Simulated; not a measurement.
GeTe (R3m), relaxed with PBE (plane waves, PAW): a = b = 4.227 Å, c = 10.941 Å, α = β = 90.00°, γ = 120.00°.

| Item | Value |
|---|---|
| gap (eV) | 0.56 |
| ΔH_f (eV/atom) | -0.09 |
| B₀ by P(V) fit (GPa) | 30.1 |
| K_Hill (GPa) | 33.1 |
| G_Hill (GPa) | 23.4 |
| Θ_D (K) | 215 |

Question: The same phase is relaxed and computed with PBEsol in the same code. What are the cell and these values now?

Answer: a = b = 4.162 Å, c = 10.492 Å, α = β = 90.00°, γ = 120.00°.

- gap (eV) = 0.40
- ΔH_f (eV/atom) = -0.10
- B₀ by P(V) fit (GPa) = 43.2
- K_Hill (GPa) = 45.0
- G_Hill (GPa) = 32.5
- Θ_D (K) = 251

All cells were relaxed under the symmetry of their starts (and spin orders); stability against distortions was not tested throughout. Scalar-relativistic: spin–orbit coupling is off unless named, which matters more the heavier the elements.

Potentials: the later of the program's two PAW sets.

The program is a plane-wave DFT code.

Formation energies count from the lowest solids of the elements computed at the same level, not from gases.
